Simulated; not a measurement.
A relaxation computed with an electronic-structure code, from input to last step.

```yaml
crystal:
  lattice:
    - [3.7403909337, 0.0, 0.0]
    - [0.0, 3.7403909337, 0.0]
    - [0.0, 0.0, 3.7403909337]
  atoms:
    - { symbol: Cr, position: [0.0, 0.0, 0.0], spin: 1.78 }
    - { symbol: Rh, position: [0.0, 0.5, 0.5], spin: -0.17 }
    - { symbol: Rh, position: [0.5, 0.0, 0.5], spin: -0.17 }
    - { symbol: Rh, position: [0.5, 0.5, 0.0], spin: -0.17 }
basis:
  ecutwfc: 420
kpoints:
  mp_grid: { grid: [12, 12, 12] }
hamiltonian:
  xc: pbesol
scf:
  occupations: { method: gaussian, width: 0.1 }
output:
  forces: true
  stress: true
  eigenvalues: true
  populations: true
magnetization:
  spin_polarized: true
relax:
  adjacent_minimum: "off"
  f_tol: 0.01
  max_steps: 60
  cell: { stress_tol: 0.1 }
```

```bash
dft run input.yaml --threads 1 --pin off --max-ram 2560MiB --backend cpu --events-out ev --progress --plain --runs-dir out
```

These are results of DFT PBEsol, scalar-relativistic, plane waves, PAW, not measurements.

Of 4 frames 3 are shown, positions in Å and forces in eV/Å; the SCF threshold varies from step to step. Steps run on the plane waves of an earlier cell, with a Pulay correction in the pressure. The basis is chosen afresh for the last frame, the zero of the energies, and at times for earlier ones too; energy and pressure step there, also at an unchanged geometry.

```xyz
4
Lattice="3.7404 0.0000 0.0000 0.0000 3.7404 0.0000 0.0000 0.0000 3.7404" Properties=species:S:1:pos:R:3:forces:R:3 pbc="T T T" step=1 free_energy_over_end_meV_per_atom=0.01 pressure_GPa=-0.30
Cr    0.0000    0.0000    0.0000    0.0000    0.0000    0.0000
Rh    0.0000    1.8702    1.8702    0.0000    0.0000    0.0000
Rh    1.8702    0.0000    1.8702    0.0000    0.0000    0.0000
Rh    1.8702    1.8702    0.0000    0.0000    0.0000    0.0000
4
Lattice="3.7383 0.0000 0.0000 0.0000 3.7383 0.0000 0.0000 0.0000 3.7383" Properties=species:S:1:pos:R:3:forces:R:3 pbc="T T T" step=2 free_energy_over_end_meV_per_atom=-0.01 pressure_GPa=0.16
Cr    0.0000    0.0000    0.0000    0.0000    0.0000    0.0000
Rh    0.0000    1.8692    1.8692    0.0000    0.0000    0.0000
Rh    1.8692    0.0000    1.8692    0.0000    0.0000    0.0000
Rh    1.8692    1.8692    0.0000    0.0000    0.0000    0.0000
4
Lattice="3.7390 0.0000 0.0000 0.0000 3.7390 0.0000 0.0000 0.0000 3.7390" Properties=species:S:1:pos:R:3:forces:R:3 pbc="T T T" step=4 free_energy_over_end_meV_per_atom=0.00 pressure_GPa=0.00
Cr    0.0000    0.0000    0.0000    0.0000    0.0000    0.0000
Rh    0.0000    1.8695    1.8695    0.0000    0.0000    0.0000
Rh    1.8695    0.0000    1.8695    0.0000    0.0000    0.0000
Rh    1.8695    1.8695    0.0000    0.0000    0.0000    0.0000
```

The run took 3.1 min on 1 thread of Arm Neoverse N1, with other jobs on the host, peak memory 0.54 GiB.

